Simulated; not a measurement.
Task: Each is relaxed and computed with r²SCAN in a plane-wave PAW code. Which is the only one with a gap?
A. SnSe, Pnma (Sn on 4c, Se on 4c)
B. HfSi, Pnma (Hf on 4c, Si on 4c)
C. YSiNi, Pnma (Y on 4c, Si on 4c, Ni on 4c)
D. ZrCuGe, Pnma (Zr on 4c, Cu on 4c, Ge on 4c)

Result: A, SnSe, Pnma (Sn on 4c, Se on 4c). SnSe: gap 1.01 eV (indirect); ZrCuGe: metal; YSiNi: metal; HfSi: metal. Standing as an ambient phase not checked: ZrCuGe, Pnma (Zr on 4c, Cu on 4c, Ge on 4c); YSiNi, Pnma (Y on 4c, Si on 4c, Ni on 4c); HfSi, Pnma (Hf on 4c, Si on 4c). Weakly bound layers, chains or molecules computed without a dispersion correction, so cells and soft constants are ill determined: SnSe, Pnma (Sn on 4c, Se on 4c). All cells were relaxed under the symmetry of their starts (and spin orders); stability against distortions was not tested throughout. Rows with no word on spin ran without spin polarisation. Scalar-relativistic: spin–orbit coupling is off unless named, which matters more the heavier the elements.

Potentials: the earlier of the program's two PAW sets. The files were generated under PBE; for other functionals the program regenerates the frozen cores, and for LDA and PBEsol the local potential too.
